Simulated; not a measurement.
A starting guess for AgW:

```yaml
crystal:
  lattice:
    - [3.15029, 0.00000, 0.00000]
    - [0.00000, 3.15029, 0.00000]
    - [0.00000, 0.00000, 3.15029]
  atoms:
    - { symbol: Ag, position: [0.00000, 0.00000, 0.00000] }
    - { symbol: W, position: [0.50000, 0.50000, 0.50000] }
```

Problem. What pressure does DFT-PBE with PAW potentials find here?

Solution. 14.7 GPa.

Problem. Cell and atoms are relaxed under the start's symmetry. What changes?

Solution. The volume grows by 6.5 % and the energy changes by -44 meV/atom; space group Pm-3m. Structure at the end of this first relaxation, on a coarse k-mesh:
```yaml
crystal:
  lattice:
    - [3.21733, 0.00000, 0.00000]
    - [0.00000, 3.21733, 0.00000]
    - [0.00000, 0.00000, 3.21733]
  atoms:
    - { symbol: Ag, position: [0.00000, 0.00000, 0.00000] }
    - { symbol: W, position: [0.50000, 0.50000, 0.50000] }
```

The start of the workflow was typed in or built on a structure type; neither database checked (COD, Materials Project) lists it. Whether it is the stable phase at ambient conditions was not checked. The cell was relaxed with PBE under the symmetry of its start; its stability against distortions is not shown here. No spin polarisation was allowed. Its formation energy is positive at this level, so the cell may be metastable or incomplete. Scalar-relativistic: spin–orbit coupling is off unless named, which matters more the heavier the elements.

Potentials: the earlier of the program's two PAW sets.
